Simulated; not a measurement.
Be2C:
```
Be2C
1.0
    0.00000     2.16046     2.16046
    2.16046     0.00000     2.16046
    2.16046     2.16046     0.00000
Be C
2 1
Direct
  0.25000   0.25000   0.25000
  0.75000   0.75000   0.75000
  0.00000   0.00000   0.00000
```

Relaxed with r²SCAN. Independent-particle spectrum: no excitons, no local fields, no scissors shift; 0.1 eV broadening; ε₁ of the summed bands alone.

Q: Tabulate the dielectric function from DFT-r²SCAN with PAW potentials.

A: 

| E (eV) | ε₁ xx | ε₂ xx |
|---|---|---|
| 0.0 | 6.55 | 0.00 |
| 0.4 | 6.56 | 0.00 |
| 0.8 | 6.60 | 0.00 |
| 1.2 | 6.67 | 0.00 |
| 1.6 | 6.78 | 0.00 |
| 2.0 | 6.92 | 0.00 |
| 2.4 | 7.10 | 0.00 |
| 2.8 | 7.33 | 0.00 |
| 3.2 | 7.63 | 0.00 |
| 3.6 | 8.03 | 0.00 |
| 4.0 | 8.58 | 0.00 |
| 4.4 | 9.44 | 0.00 |
| 4.8 | 10.87 | 1.17 |
| 5.2 | 10.88 | 2.11 |
| 5.6 | 11.25 | 2.63 |
| 6.0 | 12.05 | 3.09 |
| 6.4 | 13.95 | 3.78 |
| 6.8 | 15.65 | 6.58 |
| 7.2 | 18.30 | 10.15 |
| 7.6 | 18.14 | 21.28 |
| 8.0 | 3.85 | 34.85 |
| 8.4 | -7.28 | 17.62 |
| 8.8 | -5.83 | 12.53 |
| 9.2 | -5.15 | 10.04 |
| 9.6 | -4.81 | 8.77 |
| 10.0 | -4.67 | 7.25 |
| 10.4 | -4.25 | 6.15 |
| 10.8 | -3.83 | 5.49 |
| 11.2 | -3.74 | 5.23 |
| 11.6 | -3.81 | 4.40 |
| 12.0 | -3.58 | 3.84 |

Q: From ε at 5.2 eV (xx: 10.88 + 2.11i), find n, k, the normal reflectivity and the absorption coefficient.

A: n = 3.31, k = 0.318, R = 29 %, α = 2kE/ħc = 170000 cm⁻¹.

With all bands, ε∞ without local fields is 6.60. DFPT, with local fields, gives 6.57.

Space group Fm-3m (fluorite or antifluorite type). The cell was relaxed with r²SCAN under the symmetry of its start; phonons on a q-mesh show no instability.

Potentials: the later of the program's two PAW sets.
